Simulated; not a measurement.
An input:

Input:
```yaml
crystal:
  lattice:
    - [1.6537345212, -9.7454733007, 0.0]
    - [1.6537345212, 9.7454733007, 0.0]
    - [0.0, 0.0, 3.1284537537]
  atoms:
    - { symbol: Nb, position: [0.5689028868, 0.4310971132, 0.25] }
    - { symbol: Nb, position: [0.4310971132, 0.5689028868, 0.75] }
    - { symbol: Nb, position: [0.2974765548, 0.7025234452, 0.25] }
    - { symbol: Nb, position: [0.7025234452, 0.2974765548, 0.75] }
    - { symbol: B, position: [0.9770855446, 0.0229144554, 0.25] }
    - { symbol: B, position: [0.0229144554, 0.9770855446, 0.75] }
    - { symbol: B, position: [0.8843387397, 0.1156612603, 0.25] }
    - { symbol: B, position: [0.1156612603, 0.8843387397, 0.75] }
    - { symbol: B, position: [0.1650596981, 0.8349403019, 0.25] }
    - { symbol: B, position: [0.8349403019, 0.1650596981, 0.75] }
kpoints:
  mp_grid: { grid: [13, 13, 13] }
  band_path:
    path:
      - [[0.0, 0.0, 0.0], [-0.5, 0.5, 0.0], [-0.257198893, 0.742801107, 0.0]]  # Γ-Y-C_0
      - [[0.257198893, 0.257198893, 0.0], [0.0, 0.0, 0.0], [0.0, 0.0, 0.5], [0.257198893, 0.257198893, 0.5]]  # Σ_0-Γ-Z-A_0
      - [[-0.257198893, 0.742801107, 0.5], [-0.5, 0.5, 0.5], [-0.5, 0.5, 0.0]]  # E_0-T-Y
      - [[0.0, 0.0, 0.0], [0.0, 0.5, 0.0], [0.0, 0.5, 0.5], [0.0, 0.0, 0.5], [-0.5, 0.5, 0.5]]  # Γ-S-R-Z-T
    npoints: 10
hamiltonian:
  xc: r2scan
  pseudopotentials: { kind: paw }
scf:
  n_extra_bands: 20
  convergence: { dr2_threshold: 0.0000000001 }
  occupations: { method: gaussian, width: 0.05 }
checkpoint: { write: metal.run }
output:
  forces: true
  stress: true
  eigenvalues: true
  cutoff_correction: 700 eV
  dos:
    e_range: [-15.0, 12.0]
    de: 0.05
    nscf_kmesh: { grid: [19, 19, 20] }
    projected: { site_lists: { cell: [B, Nb] } }
```

How many symmetry operations and irreducible k-points will the run report?

8 operations, 343 of 2197 k-points.

With a cutoff of 500 eV, how many plane waves at Γ?

2531.

It took around 12 core-minutes (rough) on shared server cores.

Space group Cmcm. The first step of the workflow began from a Materials Project structure, measured or hypothetical; the Crystallography Open Database copy checked does not list it. Whether it is the stable phase at ambient conditions was not checked. Symmetry was held in the r²SCAN relaxation; whether a distortion lowers the energy is not shown. The run is not spin-polarised.

Potentials: the later of the program's two PAW sets.

The program is a plane-wave DFT code.
